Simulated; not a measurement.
In r²SCAN (plane waves, PAW), Ba2HfS4 in the tetragonal phase (I4/mmm; Ba on 4e, Hf on 2a, S on 4c, S on 4e) relaxes to a = 4.946 Å, c = 15.803 Å. Hf has 6 nearest neighbours from 2.47 Å (octahedral). Against the elements it lies at -216 kJ/mol-atom, with no fitted shifts.

It is gapped at this level: 1.18 eV (indirect). The valence maximum lies at X and the conduction minimum at Γ. HSE06 on the same cell gives 1.65 eV. Gap from r²SCAN with spin–orbit coupling: 1.17 eV. Electrons at the band edge weigh 0.19 along x (mₑ). The hole mass is 0.50, 0.93, 5.5 mₑ (principal values).

An equation-of-state fit gives a bulk modulus of 61.0 GPa. Bader charges are Ba +1.53, Hf +2.25, S -1.37 to -1.29 e.

The first step of the workflow began from a Materials Project structure, measured or hypothetical; the Crystallography Open Database copy checked does not list it. Its standing as an ambient phase is unchecked. Symmetry was held in the r²SCAN relaxation; whether a distortion lowers the energy is not shown. The run is not spin-polarised. The references are the lowest solids computed at this level, not always the standard phases. Scalar-relativistic: spin–orbit coupling is off unless named, which matters more the heavier the elements.

Potentials: the later of the program's two PAW sets.
